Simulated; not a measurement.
ZnO:
```
CELL_PARAMETERS angstrom
      0.00000     2.13376     2.13376
      2.13376     0.00000     2.13376
      2.13376     2.13376     0.00000
ATOMIC_POSITIONS crystal
  O  0.00000 0.00000 0.00000
  Zn 0.50000 0.50000 0.50000
```

x, y and z are the axes in which the lattice vectors are written.

Give the high-frequency dielectric tensor and the Born effective charge tensors of the independent atoms from DFPT, plane-wave PAW r²SCAN.


ε∞:
```
4.77  0.00  0.00
0.00  4.77  0.00
0.00  0.00  4.77
```
Z* of atom 1 (O), rows: field, columns: displacement, in e:
```
-2.40   0.00   0.00
 0.00  -2.40   0.00
 0.00   0.00  -2.40
```
Z* of atom 2 (Zn), rows: field, columns: displacement, in e:
```
2.40  0.00  0.00
0.00  2.40  0.00
0.00  0.00  2.40
```

Static charges for comparison (Bader): O1 -1.34, Zn2 +1.34 e. Born charges measure polarisation by displacement and can exceed these by far.

Space group Fm-3m (rock salt). This is a known high-pressure phase of the composition, computed here at zero pressure and temperature. The r²SCAN relaxation kept the symmetry of its start; of distortions, only those at the zone centre were tested. The volume moved by 16 % from the start of the relaxation.

Potentials: the later of the program's two PAW sets.
